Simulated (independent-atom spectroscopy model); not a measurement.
**X-ray reflectivity of V / C / SrTiO₃**

Calculated: specular X-ray reflectivity by Parratt recursion with Névot-Croce roughness and Henke factors; no beam divergence or background; θ is the grazing angle of incidence, not 2θ. Photon energy 17479.3 eV; layers from the top.

```tsv
layer	density (g/cm³)	thickness (nm)	roughness of its top (nm)
V	5.98	35.5	0.55
C	2.1	8.52	0.81
SrTiO₃	5.12	substrate	0.92
```

| θ (°) | log₁₀ R |
| --- | --- |
| 0.06 | -0.01 |
| 0.07 | -0.01 |
| 0.08 | -0.01 |
| 0.09 | -0.01 |
| 0.1 | -0.02 |
| 0.11 | -0.02 |
| 0.12 | -0.02 |
| 0.13 | -0.03 |
| 0.14 | -0.04 |
| 0.15 | -0.07 |
| 0.16 | -0.25 |
| 0.17 | -0.68 |
| 0.18 | -0.57 |
| 0.19 | -1.98 |
| 0.2 | -1.10 |
| 0.21 | -1.05 |
| 0.22 | -1.62 |
| 0.23 | -2.05 |
| 0.24 | -1.69 |
| 0.25 | -1.72 |
| 0.26 | -1.87 |
| 0.27 | -2.05 |
| 0.28 | -2.42 |
| 0.29 | -2.39 |
| 0.3 | -2.03 |
| 0.31 | -2.01 |
| 0.32 | -2.40 |
| 0.33 | -3.57 |
| 0.34 | -2.48 |
| 0.35 | -2.17 |
| 0.36 | -2.29 |
| 0.37 | -2.94 |
| 0.38 | -3.62 |
| 0.39 | -2.65 |
| 0.4 | -2.49 |
| 0.41 | -2.71 |
| 0.42 | -3.40 |
| 0.43 | -3.55 |
| 0.44 | -3.03 |
| 0.45 | -2.95 |

The reflectivity stays below one half from 0.17° on. Away from its ends the grid shows 7 minima deeper than 0.02 in log₁₀ R, and log₁₀ R is -3.0 at 0.45°.
